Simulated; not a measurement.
NbN (rock salt)

```xyz
2
Lattice="0.0000 2.2056 2.2056 2.2056 0.0000 2.2056 2.2056 2.2056 0.0000" Properties=species:S:1:pos:R:3 pbc="T T T"
N      0.0000     0.0000     0.0000
Nb     2.2056     2.2056     2.2056
```

The slice is a {110} plane (indices of the conventional cell) through the point (0.500, 0.500, 0.500) (fractional), spanned by u = [100] and v = [1 -1 -1] in vectors of this cell: u (3.12 Å) and v (4.41 Å, at 90° to u). It covers one period; positions are fractions (u, v).

Computed with r2SCAN (plane waves to 500 eV, PAW, scalar-relativistic). k mesh 18×18×18. Near the nuclei the fields are pseudised (PAW); where an atom keeps semicore shells as valence, they peak there. NbN is run without spin polarisation. NbN was relaxed with its symmetry unable to fall. This is a high-temperature form of NbN.

Task: What is the ELF at the density minimum of the shortest N–Nb line in this plane (2.21 Å)?

Result: 0.2.

Task: What is the valence density on the shortest N–Nb line in this plane (2.21 Å), at its minimum between the atoms?

Result: 0.53 e/Å³.

Task: Sketch the valence electron density on this plane as a map.

Result: 
```
|99998642111112468999|
|99998642110112468999|
|99987532100012357899|
|88765421000001245678|
|66654211000001124566|
|44432110000000112344|
|33322110000000112233|
|43332110000000112333|
|55433211000001123345|
|66554321000001234556|
|77765321100011235677|
|88875432110112345788|
|88876432111112346788|
|88876532111112356788|
|88876432111112346788|
|88875432110112345788|
|77765321100011235677|
|66554321000001234556|
|55433211000001123345|
|43332110000000112333|
|33322110000000112233|
|44432110000000112344|
|66654211000001124566|
|88765421000001245678|
|99987532100012357899|
|99998642110112468999|
|99998642111112468999|
|99998743111113478999|
```
Scale: ten equal steps from -0.86 (start of '0') to 0.71 (end of '9'), in the order '0123456789'. Values: log₁₀ of the valence density in e/Å³. The map has 20 points along u (one character each, u = 0 at the left) and 28 along v (v = 0 in the bottom row). The scale is logarithmic, as a density can span decades between atoms and voids.
